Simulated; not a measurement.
Al$_{3}$GaN$_{4}$ (P3m1), relaxed and computed with several functionals (plane waves, PAW).

```
functional  a (Å)   c (Å)  V (Å³/atom)  gap (eV)  ΔH_f (eV/atom)  B₀ by P(V) fit (GPa)  electron conductivity mass (mₑ)
----------  -----  ------  -----------  --------  --------------  --------------------  -------------------------------
PBEsol      3.130  10.082        10.69      3.28           -1.24                   198                             0.27
r²SCAN      3.125  10.073        10.65      3.90           -1.37                   207                             0.28
PBE             ?       ?            ?         ?               ?                     ?                                ?
```

Question: Some entries are withheld; supply them.

Answer: 
- PBE, a (Å): 3.151
- PBE, c (Å): 10.162
- PBE, V (Å³/atom): 10.92
- PBE, gap (eV): 3.17
- PBE, ΔH_f (eV/atom): -1.12
- PBE, B₀ by P(V) fit (GPa): 188
- PBE, electron conductivity mass (mₑ): 0.26

Typed or built starts, not in the databases checked: Al3GaN4, P3m1 (Pearson symbol hP8). All cells were relaxed under the symmetry of their starts (and spin orders); stability against distortions was not tested throughout. Spin–orbit coupling is left out wherever it is not named.

Potentials: the earlier of the program's two PAW sets. The files were generated under PBE; for other functionals the program regenerates the frozen cores, and for LDA and PBEsol the local potential too.

The program is a plane-wave DFT code.

Formation energies count from the lowest solids of the elements computed at the same level, not from gases.
